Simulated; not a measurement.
Input:

Input:
```yaml
crystal:
  lattice:
    - [-1.92685, 1.92685, 4.29195]
    - [1.92685, -1.92685, 4.29195]
    - [1.92685, 1.92685, -4.29195]
  atoms:
    - { symbol: Al, position: [0.5, 0.5, 0.0] }
    - { symbol: Al, position: [0.75, 0.25, 0.5] }
    - { symbol: Al, position: [0.25, 0.75, 0.5] }
    - { symbol: Ti, position: [0.0, 0.0, 0.0] }
kpoints:
  mp_grid: { grid: [12, 12, 12] }
basis: { xc_grid: 2 }
hamiltonian:
  xc: pbesol
  pseudopotentials: { kind: paw }
scf:
  occupations: { method: gaussian, width: 0.1 }
relax:
  f_tol: 0.02
  max_steps: 150
  cell: {}
output: { eigenvalues: true }
```

Output (shortened):

```
Pseudopotential: Al, paw, valence charge 3
Pseudopotential: Ti, paw, valence charge 12
Functional definition: PBEsol
Crystal: 4 atoms, lattice volume = 63.740 Å³
Basis set: ecut = 420 eV, 1291 PW (Γ), exchange–correlation on 72×72×72 points (8 copies of the dense FFT grid, shifted against one another)
Bands: 15, of which v1, the nominal top of the filled ones, is band 11 counted from 1 (10 counted from 0)
Symmetry: 16 space group operations
Space group: I4/mmm (ITA 139), of the structure as read, at distance tolerance 4.0e-5 Å
k-points: 163 of 1728
the search or the solves at the SCF's close seem to have found levels that the self-consistency loop had missed (the run counts 1) …
SCF 1 converged in 6 iterations: F = -4049.149619 eV  dr2 = 2.65e-9
relax step   1: F+E_penalty+E_count = -4049.14961937 eV  Δ(F+E_penalty+E_count) = +0.000e0 eV  max|allowed force component| = 1.084e-17 eV/Å  Δτ_max = 0.0000 Å  P = -2.510 GPa  Ω = 63.740 Å³  (6 SCF iters, dr2 threshold 1.00e-7 eV, accepted)
Crystal: 4 atoms, lattice volume = 61.657 Å³
Basis set: ecut = 420 eV, 1203 PW (Γ), exchange–correlation on 72×72×72 points (8 copies of the dense FFT grid, shifted against one another)
SCF 2 converged in 6 iterations: F = -4049.160759 eV  dr2 = 1.23e-9
relax step   2: F+E_penalty+E_count = -4049.16075865 eV  Δ(F+E_penalty+E_count) = -1.114e-2 eV  max|allowed force component| = 1.908e-17 eV/Å  Δτ_max = 0.0000 Å  P = +1.128 GPa  Ω = 61.657 Å³  energy of the carried Pulay correction = +6.379e-4 eV  (6 SCF …
Crystal: 4 atoms, lattice volume = 62.299 Å³
SCF 3 converged in 6 iterations: F = -4049.162722 eV  dr2 = 1.08e-10
relax step   3: F+E_penalty+E_count = -4049.16272188 eV  Δ(F+E_penalty+E_count) = -1.963e-3 eV  max|allowed force component| = 6.939e-18 eV/Å  Δτ_max = 0.0000 Å  P = -0.049 GPa  Ω = 62.299 Å³  energy of the carried Pulay correction = +4.388e-4 eV  (6 SCF …
Crystal: 4 atoms, lattice volume = 62.273 Å³
SCF 4 converged in 6 iterations: F = -4049.162743 eV  dr2 = 8.23e-13
relax step   4: F+E_penalty+E_count = -4049.16274339 eV  Δ(F+E_penalty+E_count) = -2.150e-5 eV  max|allowed force component| = 1.431e-17 eV/Å  Δτ_max = 0.0000 Å  P = -0.003 GPa  Ω = 62.273 Å³  energy of the carried Pulay correction = +4.470e-4 eV  (6 SCF …
Crystal: 4 atoms, lattice volume = 62.273 Å³
SCF 5 converged in 8 iterations: F = -4049.162361 eV  dr2 = 8.76e-18
relax step   5: F+E_penalty+E_count = -4049.16236096 eV  Δ(F+E_penalty+E_count) = +3.824e-4 eV  max|allowed force component| = 2.082e-17 eV/Å  Δτ_max = 0.0000 Å  P = -0.016 GPa  Ω = 62.273 Å³  stress off target by 2.42e-2 GPa  SCF on the basis re-selected at …
SCF converged after 8 iterations
Stability not checked: this state was not tested for a lower state beside it, because too few of the mixer's solves of this state at the end of the SCF gave a …
Free energy (F): -4049.162361 eV
Harris-Foulkes:  -4049.162361 eV  (|F-HF|=4.55e-13)
Internal energy: -4049.153607 eV  (E = F + TS)
E sigma→0 (E₀):  -4049.157984 eV
Entropy (-TS):   -0.008754 eV (-2.189 meV/atom)
Fermi energy:    9.666300 eV
--- Per-component energies (eV) ---
  E_band       = -149.330920
  E_kinetic    = 344.629127
  E_local      = -1186.775541  (includes V_loc(G=0)·N_el)
  E_nonlocal   = 41.852435
  E_hartree    = 522.465170
  E_xc         = -216.678990
  E_vxc        = -211.266140  (∫ρ·V_xc dr)
  E_paw        = -2387.818403  (= ΣΔE_a)
  E_vpaw       = -182.701244  (= ΣTr[D̂ρ^β])
  E_aug_tail   = 0.000104  (compensation charges beyond the density's cutoff)
  E_ewald      = -1167.024310
  E_core_change = 0.196801  (= ΣΔE_core)
  E_smearing   = -0.008754  (= −TS)
  E_closure    = 0.000000  (closes the sum)
  Σ components = -4049.162361   (vs F -4049.162361, Δ=0.00e0)
--- Forces (eV/Å), atoms counted from 1 ---
  atom   1  Al     0.00000000     0.00000000     0.00000000
  atom   2  Al     0.00000000     0.00000000     0.00000000
  atom   3  Al     0.00000000     0.00000000     0.00000000
  atom   4  Ti     0.00000000     0.00000000     0.00000000
  max |Σ_I F_I| component: 1.73e-18 eV/Å
--- Stress (GPa, compression-positive) ---
       -0.024192       0.000000       0.000000
        0.000000      -0.024192       0.000000
        0.000000       0.000000      -0.000526
  P = ⅓ Tr σ = -0.0163 GPa (-0.163 kbar)
--- Band table (eV; the first three rows and the last of 163) ---
  k-point 0: bands = ["-46.4980", "-22.9249", "-22.9249", "-22.8479", "-0.4622", "6.8001", "7.0441", "8.2375", "8.4398", "8.4398", "10.5217", "11.4359", "11.4359", "11.8990", "12.1802"]
  k-point 1: bands = ["-46.4978", "-22.9269", "-22.9266", "-22.8476", "-0.3163", "6.9228", "6.9537", "8.0160", "8.0878", "8.4394", "9.9000", "11.5846", "11.6203", "11.6948", "12.5454"]
  k-point 2: bands = ["-46.4973", "-22.9321", "-22.9311", "-22.8468", "0.1160", "6.7199", "7.1925", "7.2458", "7.7610", "8.4359", "8.8177", "11.5702", "11.7881", "11.8294", "12.8641"]
  k-point 162: bands = ["-46.4979", "-22.9252", "-22.9252", "-22.8511", "1.1695", "2.0627", "7.6493", "8.7630", "8.7630", "9.4248", "10.3807", "10.3807", "10.6433", "12.7460", "14.4966"]
--- Relaxed structure (4 steps of the walk, 4 accepted, 1 SCFs on fresh bases) ---
  F+E_penalty+E_count = -4049.16236096 eV   max|allowed force component| = 2.082e-17 eV/Å   (the final SCF, on the basis selected at the relaxed cell)
  cell:  # Å, volume = 62.2725 Å³
    - [-1.9081879700481454, 1.9081879700481454, 4.275572586631134]
    - [1.9081879700481454, -1.9081879700481454, 4.275572586631134]
    - [1.9081879700481454, 1.9081879700481454, -4.275572586631134]
  atoms:
    - { symbol: Al, position: [0.5, 0.5, 0.0] }
    - { symbol: Al, position: [0.75, 0.25, 0.49999999999999994] }
    - { symbol: Al, position: [0.25, 0.75, 0.49999999999999994] }
    - { symbol: Ti, position: [0.0, 0.0, 0.0] }
```

Cost: around 40 core-seconds (rough) on shared cores.

The PBEsol relaxation kept the symmetry of its start. No spin polarisation was allowed.

Potentials: the later of the program's two PAW sets.

The program is a plane-wave DFT code.
